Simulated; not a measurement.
AlGaAs₂:
```yaml
crystal:
  lattice:
    - [4.01076, 0.00000, 0.00000]
    - [0.00000, 4.01076, 0.00000]
    - [0.00000, 0.00000, 5.65959]
  atoms:
    - { symbol: Ga, position: [0.00000, 0.00000, 0.00000] }
    - { symbol: As, position: [0.50000, 0.00000, 0.25024] }
    - { symbol: Al, position: [0.50000, 0.50000, 0.50000] }
    - { symbol: As, position: [0.00000, 0.50000, 0.74976] }
```

Relaxed with PBEsol. Special points in fractions of this cell's reciprocal vectors: Γ (0.000, 0.000, 0.000); X (0.000, 0.500, 0.000); M (0.500, 0.500, 0.000); Z (0.000, 0.000, 0.500); R (0.000, 0.500, 0.500); A (0.500, 0.500, 0.500).

Task: List the band energies nearest the valence-band maximum at these points for PBEsol with spin–orbit coupling in a plane-wave PAW code.

Result: In eV from the valence-band maximum; about four levels below and three above (degenerate sets whole), none deeper than 8.9 eV; points with the same levels are listed once.

```csv
k,below,above
Γ,-0.03 -0.03 0.00 0.00,0.91 0.91 1.31 1.31
X,-1.18 -1.18 -1.15 -1.15,2.76 2.76 3.03 3.03
M,-2.49 -2.49 -2.43 -2.43,1.25 1.25 1.26 1.26
Z,-1.57 -1.57 -1.44 -1.44,1.87 1.87 2.27 2.27
R,-1.01 -1.01 -0.94 -0.94,0.92 0.92 1.88 1.88
A,-3.19 -3.19 -3.17 -3.17,4.29 4.29 4.30 4.30
```

Space group P-4m2. The start of the workflow was typed in or built on a structure type; neither database checked (COD, Materials Project) lists it. Its standing as an ambient phase is unchecked. Symmetry was held in the PBEsol relaxation; its stability against distortions is not shown here.

Potentials: the earlier of the program's two PAW sets. The files were generated under PBE; for other functionals the program regenerates the frozen cores, and for LDA and PBEsol the local potential too.
